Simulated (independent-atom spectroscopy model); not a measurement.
Calculated: angle-resolved photoelectron peak ratio of a uniform film on a substrate, with effective attenuation lengths from TPP-2M inelastic mean free paths (nominal band gaps) corrected for elastic scattering by the single-scattering albedo, Dirac-Hartree-Slater cross sections, magic-angle geometry in the dipole approximation. Angles are from the surface normal. Film W (17.14 g/cm³) on Si (2.33 g/cm³), photon energy 1486.7 eV, peaks W 4d5/2 (film) and Si 2s (substrate).

Attenuation lengths: 1.37 nm for the film peak in the film, 1.45 nm for the substrate peak in the film and 2.75 nm in the substrate.

Q: The model is R = R∞·[1 − exp(−d/(L_f cos θ))]/exp(−d/(L_s cos θ)), with L_f and L_s the lengths of the film and substrate peaks in the film, and R∞ = 5.629 the ratio of the two bulk signals. How thick is the film?

| emission angle (°) | film/substrate ratio |
| --- | --- |
| 0 | 46.5 |
| 10 | 48.3 |
| 20 | 54.4 |
| 30 | 67.6 |
| 40 | 96.3 |
| 45 | 124 |
| 50 | 171 |
| 55 | 262 |

A: d = 3.2 nm. At normal emission 1 − exp(−d/L_f) = 0.904 and exp(−d/L_s) = 0.109, which gives R ≈ 46.5.
